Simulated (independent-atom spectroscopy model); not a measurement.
**Data sheet for Y₂MgGe₂ from an independent-atom model**

Density 5.163 g/cm³ (from a DFT-relaxed cell); formula mass 347 g/mol; mass fractions Y 51.2 %, Mg 7.0 %, Ge 41.8 %.

**Electron backscattering and penetration.** Monte Carlo simulation with 6000 electron tracks, free-atom Dirac elastic cross sections and the Joy-Luo stopping power; no straggling, secondaries or channelling.

Beam tilt 70° from the normal.

| beam (keV) | backscatter coefficient | mean exit energy / beam energy | depth holding 99 % of tracks (nm) | median deposition depth (nm) | radius holding 90 % of exits (nm) |
| --- | --- | --- | --- | --- | --- |
| 15 | 0.60 | 0.82 | 990 | 250 | 600 |
| 30 | 0.62 | 0.83 | 3100 | 810 | 1800 |
| 50 | 0.60 | 0.84 | 7300 | 1900 | 4200 |

**Microprobe k-ratios.** Simulated microprobe data: single-scattering Monte Carlo (8000 tracks, Dirac elastic cross sections, Joy-Luo stopping), k-ratios against notional pure-element standards, absorption on the way out, no fluorescence or Coster-Kronig feeding. H to Be give no line.

Beam 10 keV at normal incidence, take-off angle 40°.

```tsv
line	mass share (%)	k-ratio	k / mass fraction	escaping fraction	mean depth (nm)
Y Lα	51.2	0.442	0.86	0.80	160
Mg Kα	7.0	0.0575	0.82	0.61	170
Ge Lα	41.8	0.386	0.92	0.78	180
```

Timing: of two timed runs behind this (inputs of 10 atoms), the shorter took 0.53 s of wall time and the longer 2.4 s, on one thread of Intel Xeon at 2.6 GHz (Ice Lake). The hosts were shared with other jobs.
